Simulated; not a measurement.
ZnF2:
```cif
data_F4Zn2
_chemical_formula_sum 'Zn2 F4'
_space_group_name_H-M_alt 'P42/mnm'
_space_group_IT_number 136
_space_group_name_Hall '-P 4n 2n'
_cell_length_a 4.71711
_cell_length_b 4.71711
_cell_length_c 3.12869
_cell_angle_alpha 90.000
_cell_angle_beta 90.000
_cell_angle_gamma 90.000
loop_
_atom_site_label
_atom_site_type_symbol
_atom_site_symmetry_multiplicity
_atom_site_Wyckoff_symbol
_atom_site_fract_x
_atom_site_fract_y
_atom_site_fract_z
_atom_site_occupancy
Zn1 Zn 2 a 0.00000 0.00000 0.00000 1
F1 F 4 f 0.30384 0.30384 0.00000 1
```

Relaxed at zero pressure with PBEsol (plane waves, PAW).

Question: The volume is raised by 3 % and shape and atoms relax at that volume. What pressure results, and how do the axes share the change?

Answer: -2.9 GPa; a 1.3 %, b 1.3 %, c 0.3 %; the energy rises by 3 meV/atom.

Question: The gap sampled on the k-mesh is 3.45 eV before. And after?

Answer: 3.46 eV.

Question: Give the new structure.

Answer: 
Space group P4₂/mnm (No. 136); a = b = 4.779 Å, c = 3.139 Å, α = β = γ = 90.00°

```json
[
 {"atom": "Zn", "site": "2a", "symmetry": "m.mm", "x": "0.0000", "y": "0.0000", "z": "0.0000"},
 {"atom": "F", "site": "4f", "symmetry": "m.2m", "x": "0.3050", "y": "0.3050", "z": "0.0000"}
]
```

The phase is kept; no other phase was compared at this pressure.

Space group P4_2/mnm (rutile). The cell was relaxed with PBEsol under the symmetry of its start.

Potentials: the later of the program's two PAW sets.
